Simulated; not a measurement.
TlCr5S8:
```
CELL_PARAMETERS angstrom
      8.84177     1.71430     0.00000
     -8.84177     1.71430     0.00000
     -2.21405     0.00000     8.20818
ATOMIC_POSITIONS crystal
  Cr 0.50000 0.50000 0.00000
  Cr 0.79638 0.20362 0.66562
  Cr 0.20362 0.79638 0.33438
  Cr 0.15790 0.84210 0.97150
  Cr 0.84210 0.15790 0.02850
  Tl 0.00000 0.00000 0.50000
  S  0.67065 0.32935 0.48925
  S  0.32935 0.67065 0.51075
  S  0.26240 0.73760 0.84412
  S  0.73760 0.26240 0.15588
  S  0.58425 0.41575 0.82387
  S  0.41575 0.58425 0.17613
  S  0.92367 0.07633 0.84867
  S  0.07633 0.92367 0.15133
```
The run started spin-polarised and ended ferromagnetic.

Relaxed with PBEsol. Special points in fractions of this cell's reciprocal vectors: Γ (0.000, 0.000, 0.000); C (0.260, 0.260, 0.000); C2 (-0.260, 0.740, 0.000); Y2 (-0.500, 0.500, 0.000); M2 (-0.500, 0.500, 0.500); D (-0.255, 0.745, 0.500); D2 (0.255, 0.255, 0.500); A (0.000, 0.000, 0.500); L2 (0.000, 0.500, 0.500); V2 (0.000, 0.500, 0.000).

Q: List the band energies nearest the Fermi level at these points for PBEsol (plane waves, PAW).

A: In eV from the Fermi level; about four levels below and three above (degenerate sets whole), none deeper than 8.9 eV; points with the same levels are listed once.

| k | below | above |
|---|---|---|
| Γ ↑ | -0.44 -0.36 -0.32 -0.22 | 0.78 0.96 1.02 |
| C ↑ | -0.84 -0.79 -0.64 -0.51 | 0.46 0.51 0.85 |
| Y2 ↑ | -0.54 -0.40 -0.20 -0.17 | 0.84 1.20 1.30 |
| M2 ↑ | -0.71 -0.50 -0.48 -0.43 | 0.08 1.01 1.02 |
| D ↑ | -0.85 -0.82 -0.64 -0.47 | 0.25 0.35 1.04 |
| A ↑ | -0.60 -0.49 -0.35 -0.31 | 0.73 0.96 1.20 |
| L2 ↑ | -0.85 -0.83 -0.64 -0.46 | 0.30 0.47 0.73 |
| V2 ↑ | -0.84 -0.80 -0.64 -0.51 | 0.28 0.71 0.86 |
| Γ ↓ | -2.03 -1.13 -0.95 -0.81 | 0.17 0.27 0.53 |
| C ↓ | -2.59 -2.52 -2.38 -2.19 | 0.10 0.19 0.70 |
| Y2 ↓ | -1.72 -1.61 -1.45 -0.99 | 0.22 0.31 0.59 |
| M2 ↓ | -1.89 -1.64 -1.27 -0.91 | 0.09 0.43 0.48 |
| D ↓ | -2.70 -2.69 -2.69 -2.50 -2.20 | 0.08 0.36 0.81 |
| A ↓ | -1.81 -1.75 -1.20 -0.85 | 0.16 0.35 0.59 |
| L2 ↓ | -2.70 -2.51 -2.48 -2.20 | 0.01 0.40 0.83 |
| V2 ↓ | -2.50 -2.43 -2.12 -0.07 | 0.52 0.62 0.71 |

Space group C2/m. The first step of the workflow began from a Materials Project structure, measured or hypothetical; the Crystallography Open Database copy checked does not list it. Whether it is the stable phase at ambient conditions was not checked. The cell was relaxed with PBEsol under the symmetry of its start; its stability against distortions is not shown here. Spin order of the final state: ferromagnetic, the only order run, not a proven ground state. The program gave a warning on the electronic state, which may not be the lowest. No Hubbard U is applied. The compound may be a true metal, but semilocal functionals without U, or a wrong spin order, can also close a gap. Point labels follow the cell and symmetry of the run. Scalar-relativistic: spin–orbit coupling is off unless named, which matters more the heavier the elements.

Potentials: the later of the program's two PAW sets.
